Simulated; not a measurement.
**How far is this SnCl from the hull?**

These are results of DFT PBE, scalar-relativistic, plane waves, PAW, not measurements. All cells share a 420 eV cutoff and Γ-centred k meshes spaced at most about 0.3 Å⁻¹ (about 0.25 or finer for metals, 2π included). No spin polarisation.

Formation energies are uncorrected and refer to the elements' standard structures at the same level (Cl₂ as a molecule). The references include grey tin.

Temperature and zero-point effects are left out. Weakly bound directions are ill-defined at this level, which has no dispersion term (SnCl2 Pnma). In SnCl P6/mmm an odd number of electrons in the primitive cell allows no gap without spin; a larger cell or a magnetic state could open one.

The competitors are the elements and 3 reference phases of this chemical system (from databases or known types: SnCl, SnCl2, SnCl4), relaxed at the same level; other known phases may be missing.

The candidate was reached from: random cell.

```cif
data_structure
_symmetry_space_group_name_H-M 'P6/mmm'
_symmetry_Int_Tables_number 191
_cell_length_a 3.4904
_cell_length_b 3.4904
_cell_length_c 5.3120
_cell_angle_alpha 90.000
_cell_angle_beta 90.000
_cell_angle_gamma 120.000
_cell_volume 56.05
loop_
_atom_site_label
_atom_site_type_symbol
_atom_site_symmetry_multiplicity
_atom_site_Wyckoff_symbol
_atom_site_fract_x
_atom_site_fract_y
_atom_site_fract_z
_atom_site_occupancy
Sn1 Sn 1 a 0.00000 0.00000 0.00000 1
Cl1 Cl 1 b 0.00000 0.00000 0.50000 1
```

Question: Where does it stand against these competitors?

Answer: Not stable. Its formation energy is -0.513 eV/atom. The lowest competing mixture at this composition is this:

| phase | space group | source | share of atoms | ΔE_f (eV/atom) |
| --- | --- | --- | --- | --- |
| Sn | - | element | 0.2500 | 0.000 |
| SnCl2 | Pnma (No. 62) | Materials Project | 0.7500 | -1.047 |

The mixture lies at -0.785 eV/atom, and the candidate lies 0.27 eV/atom above it. The candidate matches no cell in the subsets of the Crystallography Open Database and the Materials Project at hand. A phase this far over the hull is unlikely to be made.
